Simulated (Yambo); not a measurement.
```
LiAlH4
1.0
    3.20027    -5.21327     0.00000
    3.20027     5.21327     0.00000
   -3.14198     0.00000     3.24745
H Li Al
8 2 2
Direct
  0.62130   0.03606   0.32520
  0.37870   0.96394   0.67480
  0.96394   0.37870   0.17480
  0.03606   0.62130   0.82520
  0.79130   0.70132   0.18202
  0.20870   0.29868   0.81798
  0.29868   0.20870   0.31798
  0.70132   0.79130   0.68202
  0.36135   0.63865   0.75000
  0.63865   0.36135   0.25000
  0.87650   0.12350   0.75000
  0.12350   0.87650   0.25000
```

Response from Yambo on norm-conserving PBEsol (Quantum ESPRESSO, 74 Ry, without SOC) bands: 4×4×6 mesh, 73 bands, 3 Ry local-field block, 0.2 eV broadening.

Give the static electronic dielectric constant without and with local fields along each axis.


```
field along  ε(0), independent particles  ε(0), RPA with local fields  refractive index √ε
-----------  ---------------------------  ---------------------------  -------------------
x                                   4.41                         3.92                 1.98
y                                   4.69                         4.27                 2.07
z                                   4.45                         3.98                 1.99
```
Electronic (clamped-ion) response only. PBEsol gaps are usually too small, which raises these values. Convergence of the RPA response with its 4×4×6 mesh was not tested. x, y and z are Cartesian axes of the cell as given.

Geometry of the Materials Project entry, not relaxed at this level.

The structure is a Materials Project entry; no match was found in the copy of COD used, and its stability was not checked.
